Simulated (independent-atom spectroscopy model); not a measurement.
**X-ray reflectivity of CdTe / WO₃ / GaN**

Model calculation of the specular X-ray reflectivity by Parratt recursion with Névot-Croce roughness and Henke factors; no beam divergence or background; θ is the grazing angle of incidence, not 2θ. Photon energy 8047.8 eV; layers from the top.

| layer | density (g/cm³) | thickness (nm) | roughness of its top (nm) |
| --- | --- | --- | --- |
| CdTe | 5.37 | 2.79 | 0.13 |
| WO₃ | 6.91 | 1.86 | 0.62 |
| GaN | 6.15 | substrate | 0.62 |

| θ (°) | log₁₀ R |
| --- | --- |
| 0.1 | -0.03 |
| 0.15 | -0.04 |
| 0.2 | -0.06 |
| 0.25 | -0.08 |
| 0.3 | -0.12 |
| 0.35 | -0.63 |
| 0.4 | -1.24 |
| 0.45 | -1.60 |
| 0.5 | -1.89 |
| 0.55 | -2.13 |
| 0.6 | -2.34 |
| 0.65 | -2.52 |
| 0.7 | -2.69 |
| 0.75 | -2.84 |
| 0.8 | -2.97 |
| 0.85 | -3.09 |
| 0.9 | -3.19 |
| 0.95 | -3.27 |
| 1 | -3.35 |
| 1.05 | -3.41 |
| 1.1 | -3.46 |
| 1.15 | -3.51 |
| 1.2 | -3.55 |
| 1.25 | -3.60 |
| 1.3 | -3.65 |
| 1.35 | -3.70 |
| 1.4 | -3.75 |
| 1.45 | -3.80 |
| 1.5 | -3.86 |
| 1.55 | -3.92 |
| 1.6 | -3.99 |
| 1.65 | -4.06 |
| 1.7 | -4.13 |
| 1.75 | -4.20 |
| 1.8 | -4.27 |
| 1.85 | -4.34 |
| 1.9 | -4.40 |
| 1.95 | -4.47 |
| 2 | -4.52 |
| 2.05 | -4.58 |

The reflectivity stays below one half from 0.35° on. Away from its ends the grid shows no minima deeper than 0.02 in log₁₀ R, and log₁₀ R is -4.6 at 2.05°.
